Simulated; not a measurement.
CoMo: from a guess to a relaxed structure

Level of theory: DFT PBE, scalar-relativistic, plane waves, PAW. Cutoff 420 eV, Gaussian smearing, Γ-centred meshes. Cell and atoms relax first on a coarse mesh and then on a finer one. In between, the cell is made exact in the group found at 0.06 Å. In metals the finer mesh still leaves noise of several meV/atom or more. The steps can't lower the symmetry of their start, moments included. Collinear spin, starting moments -3 3 0 0 μB in the order of the atoms; they died out on the coarse mesh, so the last step has no spin.

The cell of CoMo is invented: random cell by space group and Wyckoff sites (Fd-3m, No. 227). Lengths were set from tabulated atomic sizes, so they are only a guess.

```yaml
crystal:
  lattice:
    - [0.00000, 3.09040, 3.09040]
    - [3.09040, 0.00000, 3.09040]
    - [3.09040, 3.09040, 0.00000]
  atoms:
    - { symbol: Co, position: [0.25000, 0.25000, 0.25000] }
    - { symbol: Co, position: [0.00000, 0.00000, 0.00000] }
    - { symbol: Mo, position: [0.50000, 0.50000, 0.50000] }
    - { symbol: Mo, position: [0.75000, 0.75000, 0.75000] }
```

Energies over the elements count from the elements' standard structures at the same level, with no fitted energy shifts.

Question: Which structure results?

Answer: The symmetry stays Fd-3m (No. 227). The end has the NaTl (B32) type. The volume per atom shrinks by 10.6 %, from 14.8 to 13.2 Å³. The shortest distance goes from 2.68 Å (Co–Mo, Co–Co and Mo–Mo) to 2.58 Å (Co–Mo, Co–Co and Mo–Mo). The energy falls by about 0.11 eV/atom (the start's value is from the coarse mesh). Conventional cell: a = 5.955 Å. Co has 4 Co at 2.58 Å, 4 Mo at 2.58 Å and 6 Mo at 2.98 Å; Mo is surrounded by 4 Co at 2.58 Å, 4 Mo at 2.58 Å and 6 Co at 2.98 Å.

```
Co Mo
1.0
     0.00000    2.97726    2.97726
     2.97726    0.00000    2.97726
     2.97726    2.97726    0.00000
Co Mo
2 2
Cartesian
  1.4886 1.4886 1.4886
  0.0000 0.0000 0.0000
  2.9773 2.9773 2.9773
  4.4659 4.4659 4.4659
```

Question: How does it come out in energy, and is it a metal?

Answer: The energy over the elements is +0.25 eV/atom. The gap on the 14×14×14 mesh of the 4-atom cell is 0 eV (a metal).

The separate elements lie lower, so it is unstable against them.

The last run used Gaussian smearing of 0.10 eV. Trial moments died out on the coarse mesh, so the last step has no spin; another magnetic start might hold. A later test with randomly moved atoms came back to the same energy, though modes that don't fit the test's cell weren't probed. Another cell of CoMo relaxed alike, in P-6m2 (a Materials Project cell), lies 38 meV/atom lower, so this cell isn't the stable form at this level.

Wall times, where recorded: PBE single point (4 atoms), 18 s; PBE cell relaxation (3 runs, 2 to 4 atoms), 28 to 96 s each. They ran on one thread of Intel Xeon Platinum 8375C (Ice Lake). Launch command: `dft run input.yaml --threads 1 --pin off --max-ram 2560MiB --backend cpu --events-out ev --progress --plain --runs-dir out`. Each time covers all that its run computed. The hosts were shared with other jobs. The program was a development build.
